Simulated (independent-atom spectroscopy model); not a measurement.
# X-ray reflectivity of VO₂ / Ga₂O₃ / B₄C / GaAs / SiC

Calculated: specular X-ray reflectivity by Parratt recursion with Névot-Croce roughness and Henke factors; no beam divergence or background; θ is the grazing angle of incidence, not 2θ. Photon energy 8047.8 eV; layers from the top.

```csv
layer,density (g/cm³),thickness (nm),roughness of its top (nm)
VO₂,4.5,27,0.41
Ga₂O₃,5.22,25.7,0.42
B₄C,2.42,7.42,0.63
GaAs,4.67,42.8,0.32
SiC,3.21,substrate,0.52
```

```
θ (°)  log₁₀ R
 0.06    -0.01
 0.07    -0.01
 0.08    -0.01
 0.09    -0.02
  0.1    -0.02
 0.11    -0.02
 0.12    -0.02
 0.13    -0.02
 0.14    -0.03
 0.15    -0.03
 0.16    -0.03
 0.17    -0.03
 0.18    -0.04
 0.19    -0.04
  0.2    -0.05
 0.21    -0.05
 0.22    -0.05
 0.23    -0.06
 0.24    -0.07
 0.25    -0.08
 0.26    -0.09
 0.27    -0.10
 0.28    -0.13
 0.29    -0.17
  0.3    -0.27
 0.31    -0.63
 0.32    -0.76
 0.33    -0.44
 0.34    -0.73
 0.35    -1.54
 0.36    -1.03
 0.37    -0.84
 0.38    -1.03
 0.39    -2.09
  0.4    -1.62
 0.41    -1.15
 0.42    -1.11
 0.43    -1.21
 0.44    -1.57
 0.45    -2.65
```

The reflectivity stays below one half from 0.31° on. Away from its ends the grid shows 3 minima deeper than 0.02 in log₁₀ R, and log₁₀ R is -2.6 at 0.45°.
